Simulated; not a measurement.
A distorted cell of NaNbO₃ (cubic perovskite):

```
CELL_PARAMETERS angstrom
      3.81090     0.00000     0.00000
      0.00000     3.81090     0.00000
      0.00000     0.00000     3.88711
ATOMIC_POSITIONS crystal
  Na 0.00000 0.00000 0.00000
  Nb 0.50000 0.50000 0.50000
  O  0.00000 0.50000 0.50000
  O  0.50000 0.50000 0.00000
  O  0.50000 0.00000 0.50000
```

The numbers are results of PBEsol (plane waves to 420 eV, PAW, scalar-relativistic), not measurements. k mesh 8×8×8 (Γ-centred), Fermi-Dirac smearing 0.05 eV. E stands for the smeared free energy. Stress and pressure are positive under compression. NaNbO3 is run without spin polarisation. NaNbO3 was relaxed with its symmetry unable to fall. This is a high-temperature form of NaNbO3.

Problem. What is the stress tensor (GPa)?

Solution. 
```
   22.8      0.0      0.0
    0.0     22.8      0.0
    0.0      0.0     13.2
```
The pressure, a third of the trace, is 19.6 GPa.

Problem. It is the relaxed cell deformed to V/V₀ = 0.920, (c/a)/(c/a)₀ = 1.020, c along z, fractional positions held. What is its energy relative to the relaxed cell?

Solution. 59.7 meV/atom.

(Under strain, the slope of the energy per volume gives the stress and its curvature an elastic modulus.)
